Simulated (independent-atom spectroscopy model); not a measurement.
## Angle-resolved photoemission from 4.6 nm VO₂ on MgO

Simulated: angle-resolved photoelectron peak ratio of a uniform film on a substrate, with effective attenuation lengths from TPP-2M inelastic mean free paths (nominal band gaps) corrected for elastic scattering by the single-scattering albedo, Dirac-Hartree-Slater cross sections, magic-angle geometry in the dipole approximation. Angles are from the surface normal. Film VO₂ (4.44 g/cm³) on MgO (3.58 g/cm³), photon energy 9251.7 eV, peaks V 1s (film) and Mg 1s (substrate).

Attenuation lengths: 5.60 nm for the film peak in the film, 10.7 nm for the substrate peak in the film and 12.8 nm in the substrate.

The ratio is R = R∞·[1 − exp(−d/(L_f cos θ))]/exp(−d/(L_s cos θ)), with L_f and L_s the first two lengths and R∞ = 3.077 the ratio of the bulk signals, which holds the third.

```csv
emission angle (°),film/substrate ratio
0,2.65
10,2.69
20,2.83
30,3.10
40,3.55
45,3.88
50,4.33
55,4.96
```
